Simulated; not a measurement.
A geometry of AlFe away from equilibrium: step 15 of the relaxation of a generated cell, AlFe placed in the AFLOW prototype AB_hP12_194_df_ce (B18, as in CuS). Calculation: PBEsol (plane waves to 420 eV, PAW, scalar-relativistic). Γ-centred k-mesh 9×9×2 on the run's cell (coarser than for final values), Fermi–Dirac smearing 0.05 eV.

```xyz
12
Lattice="4.0264 0.0000 0.0000 -2.0132 3.4870 0.0000 0.0000 0.0000 10.2768" Properties=species:S:1:pos:R:3:forces:R:3 pbc="T T T" free_energy=-29841.395 pressure_GPa=7.2
Al     0.0000     2.3247     7.7076    0.0000    0.0000    0.0000
Al     2.0132     1.1623     2.5692    0.0000    0.0000    0.0000
Al     0.0000     2.3247     0.2956    0.0000    0.0000    0.0133
Al     2.0132     1.1623     5.4339    0.0000    0.0000    0.0133
Al     2.0132     1.1623     9.9812    0.0000    0.0000   -0.0133
Al     0.0000     2.3247     4.8428    0.0000    0.0000   -0.0133
Fe     0.0000     2.3247     2.5692    0.0000    0.0000    0.0000
Fe     2.0132     1.1623     7.7076    0.0000    0.0000    0.0000
Fe     0.0000     0.0000     1.2938    0.0000    0.0000   -0.0101
Fe     0.0000     0.0000     6.4322    0.0000    0.0000   -0.0101
Fe     0.0000     0.0000     8.9829    0.0000    0.0000    0.0101
Fe     0.0000     0.0000     3.8446    0.0000    0.0000    0.0101
```

Positions in Å, forces in eV/Å, free energy of the cell in eV (comparable only within this code, potentials and settings). Largest force: 0.01 eV/Å, on Al3, Al4, Al5, Al6 (atoms numbered as listed); the geometry lies 0.02 eV/atom above the end of its relaxation.

Spin-polarised start, with parallel moments on Fe.

Spin state reached: ferromagnetic (net 0.88 μB/atom), from parallel starting moments; other spin orders were not run from this start.

The run could not lose the symmetry of its start, so the end can be a saddle point.

The end of the path is a generated cell of AlFe: the first start was made by placing the elements on the sites of a structure type, and the end was not matched to a known phase here, so it may be hypothetical. Known forms of AlFe include space group No. 221.
